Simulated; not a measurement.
A starting guess for ZnGaNO:

```yaml
crystal:
  lattice:
    - [3.21950, 0.00000, 0.00000]
    - [-1.60975, 2.78817, 0.00000]
    - [0.00000, 0.00000, 5.19582]
  atoms:
    - { symbol: Ga, position: [0.33333, 0.66667, 0.00000] }
    - { symbol: N, position: [0.33333, 0.66667, 0.37739] }
    - { symbol: Zn, position: [0.66667, 0.33333, 0.49657] }
    - { symbol: O, position: [0.66667, 0.33333, 0.87918] }
```

Task: What pressure and largest force component does PBEsol (plane waves, PAW) find here?

Result: 1.7 GPa and 2.46 eV/Å.

Task: Cell and atoms are relaxed under the start's symmetry. What changes?

Result: The volume grows by 2.6 % and the energy changes by -68 meV/atom; space group P3m1. Structure at the end of this first relaxation, on a coarse k-mesh:
```yaml
crystal:
  lattice:
    - [3.24176, 0.00000, 0.00000]
    - [-1.62088, 2.80745, 0.00000]
    - [0.00000, 0.00000, 5.25924]
  atoms:
    - { symbol: Ga, position: [0.33333, 0.66667, 0.02231] }
    - { symbol: N, position: [0.33333, 0.66667, 0.37309] }
    - { symbol: Zn, position: [0.66667, 0.33333, 0.47174] }
    - { symbol: O, position: [0.66667, 0.33333, 0.88600] }
```

The start of the workflow was typed in or built on a structure type; the Crystallography Open Database copy checked does not list it. Its standing as an ambient phase is unchecked. The cell was relaxed with PBEsol under the symmetry of its start; whether a distortion lowers the energy is not shown.

Potentials: the later of the program's two PAW sets.
